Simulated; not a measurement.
A starting guess for BAs:

```
CELL_PARAMETERS angstrom
      2.68626     0.00000     0.00000
      0.00000     2.68626     0.00000
      0.00000     0.00000     2.68626
ATOMIC_POSITIONS crystal
  B  0.00000 0.00000 0.00000
  As 0.50000 0.50000 0.50000
```

Problem. What pressure does PBE in a plane-wave PAW code find here?

Solution. 50.3 GPa.

Problem. Cell and atoms are relaxed under the start's symmetry. What changes?

Solution. The volume grows by 30.5 % and the energy changes by -361 meV/atom; space group Pm-3m. Structure at the end of this first relaxation, on a coarse k-mesh:
```
CELL_PARAMETERS angstrom
      2.93556     0.00000     0.00000
      0.00000     2.93556     0.00000
      0.00000     0.00000     2.93556
ATOMIC_POSITIONS crystal
  B  0.00000 0.00000 0.00000
  As 0.50000 0.50000 0.50000
```

The cell is a constructed one: a structure type filled with these elements; neither database checked (COD, Materials Project) lists it. It is not the phase usual at ambient conditions (space group No. 216). Symmetry was held in the PBE relaxation; its stability against distortions is not shown here.

Potentials: the later of the program's two PAW sets.
